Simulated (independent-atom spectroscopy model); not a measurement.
Calculated thin-foil intensities (RBEB ionisation, xraylib yields and rates) for an ideal detector. Only a fixed set of main lines is modelled (Kα, Kβ; from Sc Lℓ, Lη, Lα, Lβ1-4,6,15, Lγ1-3; from Gd Mα and Mβ, which are rough), and Siegbahn partners within 80 eV are merged at their weighted mean. Lines under 0.5 % are left out. Conditions: 120 keV beam, spectrum up to 20 keV.

Question: Which composition gives this spectrum?

| energy (keV) | relative intensity |
| --- | --- |
| 0.500 | 4.9 |
| 0.510 | 1.4 |
| 0.572 | 30.6 |
| 0.581 | 9.6 |
| 0.652 | 2.2 |
| 0.678 | 2.1 |
| 0.693 | 0.56 |
| 0.776 | 23.8 |
| 0.791 | 6.8 |
| 0.866 | 1.3 |
| 3.335 | 3.8 |
| 3.606 | 1.3 |
| 3.768 | 100.0 |
| 4.029 | 45.0 |
| 4.101 | 18.4 |
| 4.173 | 0.79 |
| 4.302 | 13.3 |
| 4.572 | 6.1 |
| 4.829 | 3.8 |
| 5.412 | 55.7 |
| 5.947 | 7.2 |
| 6.925 | 26.2 |
| 7.649 | 3.5 |

In this model the signal per atom, relative to the largest, is 1.00 for the peak at 5.412, 0.942 for the peak at 6.925, 0.897 for the peak at 3.768.

A. Cr₂CoTe₄
B. Cr₂Co₃Te₃
C. Cr₂Co₃Te₆
D. Cr₂Co₃Te₄

Answer: A. Assignments: 0.500 Cr Lℓ, 0.510 Cr Lη, 0.572 Cr Lα1,2, 0.581 Cr Lβ1, 0.652 Cr Lβ3,4, 0.678 Co Lℓ, 0.693 Co Lη, 0.776 Co Lα1,2, 0.791 Co Lβ1, 0.866 Co Lβ3,4, 3.335 Te Lℓ, 3.606 Te Lη, 3.768 Te Lα1,2, 4.029 Te Lβ1, 4.101 Te Lβ3,4, 4.173 Te Lβ6, 4.302 Te Lβ2,15, 4.572 Te Lγ1, 4.829 Te Lγ2,3, 5.412 Cr Kα1,2, 5.947 Cr Kβ1,3, 6.925 Co Kα1,2, 7.649 Co Kβ1,3. Intensity over signal per atom gives Cr 55.7/1.00 ≈ 56, Co 26.2/0.942 ≈ 28, Te 100.0/0.897 ≈ 110, in the ratio 2 : 1 : 4.
